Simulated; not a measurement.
The relaxed structure here is a generated cell of SiC: the first start was made by placing the elements on the sites of a structure type, and the end was not matched to a known phase here, so it may be hypothetical. Known forms of SiC include space group No. 186, 216.

One stationary structure of SiC. All values below come from PBE (plane waves to 420 eV, PAW, scalar-relativistic).

```
CELL_PARAMETERS angstrom
      3.89068     0.00000     0.00000
      0.00000     3.89068     0.00000
      0.00000     0.00000     3.89068
ATOMIC_POSITIONS crystal
  C  0.00000 0.50000 0.50000
  C  0.50000 0.50000 0.00000
  C  0.50000 0.00000 0.50000
  Si 0.50000 0.00000 0.00000
  Si 0.00000 0.00000 0.50000
  Si 0.00000 0.50000 0.00000
```

### Question
Determine the symmetry and give the standard cell with its independent sites.

### Answer
Space group Pm-3m (No. 221); a = b = c = 3.891 Å, α = β = γ = 90.00°

```tsv
atom	site	symmetry	x	y	z
C	3c	4/mm.m	0.0000	0.5000	0.5000
Si	3d	4/mm.m	0.0000	0.0000	0.5000
```

This is the AFLOW prototype AB_cP6_221_c_d (as in NbO).

### Question
Give the shortest distances between elements (the closest pairs, up to four, under 3.6 Å).

### Answer
C–Si 1.95 Å; C–C 2.75 Å; Si–Si 2.75 Å.

Volume per atom: 9.82 Å³
Band gap: no gap (metallic)
Density of states at the Fermi level: about 0.68 states/eV/atom (0.05 eV Fermi–Dirac broadening, 12×12×12 k-mesh)

No spin polarisation in the result.

The run could not lose the symmetry of its start, so the end can be a saddle point.

All atoms sit on sites fixed by symmetry, so only the cell could relax.
